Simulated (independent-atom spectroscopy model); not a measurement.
# X-ray reflectivity of CaF₂ / Sc / ZrO₂ / InP

Calculated: specular X-ray reflectivity by Parratt recursion with Névot-Croce roughness and Henke factors; no beam divergence or background; θ is the grazing angle of incidence, not 2θ. Photon energy 8047.8 eV; layers from the top.

```
layer  density (g/cm³)  thickness (nm)  roughness of its top (nm)
 CaF₂             2.84            21.5                       0.17
   Sc             2.69            25.1                       0.42
 ZrO₂             5.39            25.3                       0.53
  InP             4.81       substrate                       0.64
```

(θ (°), log₁₀ R): (0.060, -0.01), (0.070, -0.01), (0.080, -0.01), (0.090, -0.01), (0.100, -0.01), (0.110, -0.02), (0.120, -0.02), (0.130, -0.02), (0.140, -0.02), (0.150, -0.03), (0.160, -0.03), (0.170, -0.03), (0.180, -0.04), (0.190, -0.04), (0.200, -0.05), (0.210, -0.06), (0.220, -0.07), (0.230, -0.11), (0.240, -0.23), (0.250, -0.57), (0.260, -0.32), (0.270, -0.34), (0.280, -0.70), (0.290, -1.31), (0.300, -0.53), (0.310, -0.44), (0.320, -0.62), (0.330, -1.27), (0.340, -1.54), (0.350, -1.19), (0.360, -1.15), (0.370, -1.15), (0.380, -1.19), (0.390, -1.40), (0.400, -1.99), (0.410, -3.55), (0.420, -1.96), (0.430, -1.62), (0.440, -1.58), (0.450, -1.71)

The reflectivity stays below one half from 0.25° on. Away from its ends the grid shows 4 minima deeper than 0.02 in log₁₀ R, and log₁₀ R is -1.7 at 0.45°.
